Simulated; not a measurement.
PtC (zinc blende, F-43m) at seven volumes, the unnamed program at the PBEsol level (PAW), scaled uniformly. One row is withheld.

```json
[
 {"V (Å³/atom)": "11.578", "P (GPa)": "28.45"},
 {"V (Å³/atom)": "11.960", "P (GPa)": "17.29"},
 {"V (Å³/atom)": "12.342", "P (GPa)": "7.90"},
 {"V (Å³/atom)": "12.724", "P (GPa)": "-0.01"},
 {"V (Å³/atom)": "13.105", "P (GPa)": "-6.69"},
 {"V (Å³/atom)": "13.487", "P (GPa)": "-12.31"},
 {"V (Å³/atom)": "13.869", "P (GPa)": "?"}
]
```

**Question.** Fit the shown pressures and predict the withheld one.

**Answer.** Third-order Birch–Murnaghan: P = (3/2)B₀(x^(7/2) − x^(5/2))[1 + (3/4)(B′ − 4)(x − 1)] with x = (V₀/V)^(2/3). Least squares on the six rows gives V₀ = 12.723 Å³/atom, B₀ = 241.9 GPa, B′ = 4.67. At V = 13.869, x = 0.9441 and P = -17.07 GPa. The run itself gave -17.03 GPa.

The start of the workflow was typed in or built on a structure type; neither database checked (COD, Materials Project) lists it. Whether it is the stable phase at ambient conditions was not checked. The cell was relaxed with PBEsol under the symmetry of its start; its stability against distortions is not shown here. The run is not spin-polarised. Its formation energy is positive at this level, so the cell may be metastable or incomplete. Spin–orbit coupling is left out wherever it is not named.

Potentials: the earlier of the program's two PAW sets. The files were generated under PBE; for other functionals the program regenerates the frozen cores, and for LDA and PBEsol the local potential too.
